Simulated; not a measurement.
**RaF2: a sweep of one setting**

```yaml
crystal:
  lattice:
    - [0.00000, 3.18400, 3.18400]
    - [3.18400, 0.00000, 3.18400]
    - [3.18400, 3.18400, 0.00000]
  atoms:
    - { symbol: Ra, position: [0.00000, 0.00000, 0.00000] }
    - { symbol: F, position: [0.25000, 0.25000, 0.25000] }
    - { symbol: F, position: [0.75000, 0.75000, 0.75000] }
```

Atom numbers follow the list: Ra1, F2, F3.

The cell is COD entry 1010655, as deposited and not checked against the literature; nothing was relaxed. It is an old determination, and later ones may differ.

No spin–orbit coupling, which matters for the heavy atoms here.

Theory: DFT, PBE, all-electron LAPW, scalar-relativistic.

Settings: a Γ-centred 8×8×8 k mesh, Fermi–Dirac smearing of 0.03 eV, basis error target 0.5 meV/atom, no spin polarisation. One setting is then changed at a time.

```json
{"k mesh": "8×8×8 (base)", "free energy less the base's (meV/atom)": "0.0", "P (GPa)": "1.82", "gap on the mesh (eV)": "6.068", "cutoff chosen (eV)": "232"}
{"k mesh": "2×2×2", "free energy less the base's (meV/atom)": "19.0", "P (GPa)": "2.27", "gap on the mesh (eV)": "6.179", "cutoff chosen (eV)": "232"}
{"k mesh": "4×4×4", "free energy less the base's (meV/atom)": "0.0", "P (GPa)": "1.82", "gap on the mesh (eV)": "6.068", "cutoff chosen (eV)": "232"}
{"k mesh": "6×6×6", "free energy less the base's (meV/atom)": "0.0", "P (GPa)": "1.82", "gap on the mesh (eV)": "6.095", "cutoff chosen (eV)": "232"}
{"k mesh": "11×11×11", "free energy less the base's (meV/atom)": "0.0", "P (GPa)": "1.82", "gap on the mesh (eV)": "6.077", "cutoff chosen (eV)": "232"}
```

Run times: 5 timed runs behind this (inputs of 3 atoms) took 1.2 to 30 s of wall time each (median 2.9 s), on one thread of AMD EPYC 9R45 (Zen 5), where recorded. Some hosts were shared with other jobs. The program was a development build.
